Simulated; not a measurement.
## How far is this MgBeS3 from the hull?

Method: DFT PBE, scalar-relativistic, plane waves, PAW. Settings: cutoff 420 eV, Γ-centred meshes spaced at most about 0.3 Å⁻¹, and about 0.25 Å⁻¹ or finer for metals (2π included), Gaussian smearing. No spin polarisation.

Energies over the elements count from the elements' standard structures at the same level, with no fitted energy shifts.

All energies are static (0 K, no zero-point motion). Weakly bound directions are ill-defined at this level, which has no dispersion term (MgBeS3 Cmmm). The reference form of S is held partly by dispersion forces, which this level lacks.

The competitors are the elements and 8 reference phases of this chemical system (from databases or known types: BeS, MgBe, MgBe13, MgBe3, MgBeS2, MgS, MgS2, MgS3), relaxed at the same level; other known phases may be missing.

The candidate was reached from: random cell.

```cif
data_structure
_symmetry_space_group_name_H-M 'Cmmm'
_symmetry_Int_Tables_number 65
_cell_length_a 4.9820
_cell_length_b 10.4184
_cell_length_c 4.5548
_cell_angle_alpha 90.000
_cell_angle_beta 90.000
_cell_angle_gamma 90.000
_cell_volume 236.41
loop_
_atom_site_label
_atom_site_type_symbol
_atom_site_symmetry_multiplicity
_atom_site_Wyckoff_symbol
_atom_site_fract_x
_atom_site_fract_y
_atom_site_fract_z
_atom_site_occupancy
Mg1 Mg 2 b 0.50000 0.00000 0.00000 1
Be1 Be 2 d 0.00000 0.00000 0.50000 1
S1 S 2 c 0.50000 0.00000 0.50000 1
S2 S 4 j 0.50000 0.31107 0.50000 1
```

**Question.** Is it stable, and against what?

**Answer.** Not stable. Its formation energy is -0.027 eV/atom. The lowest competing mixture at this composition is this:

| phase | space group | source | share of atoms | ΔE_f (eV/atom) |
| --- | --- | --- | --- | --- |
| S | - | element | 0.2000 | -0.0011 |
| BeS | F-43m (No. 216) | COD | 0.4000 | -1.070 |
| MgS | Fm-3m (No. 225) | textbook type | 0.4000 | -1.444 |

The lowest database cell of S (-0.0011) lies slightly below the reference, hence the non-zero entry.

The mixture lies at -1.006 eV/atom, and the candidate lies 0.98 eV/atom above it. The candidate matches no cell in the subsets of the Crystallography Open Database and the Materials Project at hand. A phase this far over the hull is unlikely to be made.
